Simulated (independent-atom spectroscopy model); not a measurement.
**Ion backscattering of Yb₂CuGe₄O₁₂**

Material: Yb₂CuGe₄O₁₂, density 5.811 g/cm³ (from a DFT-relaxed cell). Simulated ion backscattering from a thin film (Rutherford cross sections with L'Ecuyer screening, mean atomic weights, no energy loss or resonances); ideal resolution, and atoms about as light as the ion give no peak.

Conditions: 1.5 MeV ⁴He ions, scattering angle 120°.

| energy (keV) | assignment | relative intensity | kinematic factor | cross section (b/sr) |
| --- | --- | --- | --- | --- |
| 695 | O | 7.4 | 0.4635 | 0.243 |
| 1241 | Cu | 8.7 | 0.8276 | 3.41 |
| 1271 | Ge | 42.2 | 0.8475 | 4.15 |
| 1399 | Yb | 100.0 | 0.9329 | 19.7 |

Q: How do the shares of the listed intensity compare with the atomic fractions?

A: Yb: 63.2 % of the intensity, 10.5 % of the atoms; Ge: 26.7 % of the intensity, 21.1 % of the atoms; Cu: 5.5 % of the intensity, 5.3 % of the atoms; O: 4.7 % of the intensity, 63.2 % of the atoms. The Rutherford cross section grows roughly as Z².
